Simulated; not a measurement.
## Two-dimensional BiGaSe3, first-principles data

BiGaSe3:
```
CELL_PARAMETERS angstrom
      4.06292     0.00000     0.00000
     -2.03146     3.51859     0.00000
      0.00000     0.00000    40.00000
ATOMIC_POSITIONS crystal
  Se 0.66667 0.33333 0.41326
  Ga 0.00000 0.00000 0.43943
  Se 0.00000 0.00000 0.49823
  Bi 0.33333 0.66667 0.54589
  Se 0.66667 0.33333 0.58674
```
The layer is periodic in x and y and isolated along z.

Method: PBE (plane waves, PAW). Lattice and atoms are relaxed at this level; other levels are named.

**Structure**

```json
{
 "In-plane lattice": "a = 4.063 Å",
 "distance_between_the_outermost_nuclei": "6.94 Å"
}
```

**Electronic structure**

```json
{
  "band_gap": "0.26 eV (indirect)",
  "valence_band_maximum": "on the K–Γ line, 67 % of the way from K",
  "conduction_band_minimum": "at Γ",
  "Ionisation potential (Kohn–Sham)": "5.92 from the upper, 5.13 eV from the lower vacuum level",
  "Electron affinity (Kohn–Sham)": "5.66 from the upper, 4.87 eV from the lower vacuum level",
  "Electron effective mass, in the valley at Γ": "0.14 mₑ",
  "Hole effective mass, in the valley on the K–Γ line, 67 % of the way from K": "0.81 along x, 1.2 along y (mₑ), for a valley whose principal axes are tilted from x and y",
  "Hole effective mass with spin–orbit coupling, in the valley on the K–Γ line, 70 % of the way from K": "1.0 along x, 1.2 along y (mₑ), again not along the principal axes",
  "step_of_the_vacuum_level_across_the_layer": "0.79 eV",
  "Gap with spin–orbit coupling": "0.23 eV"
}
```

Space group P3m1 (polar In2Se3 (zinc-blende-like, planes Se-Ga-Se-Bi-Se)-type). The layer was typed in or built on a layer type; whether it exists free-standing was not checked. The PBE relaxation kept the symmetry of its start; whether a distortion lowers the energy is not shown. Spin–orbit coupling is left out wherever it is not named.

Potentials: the later of the program's two PAW sets.
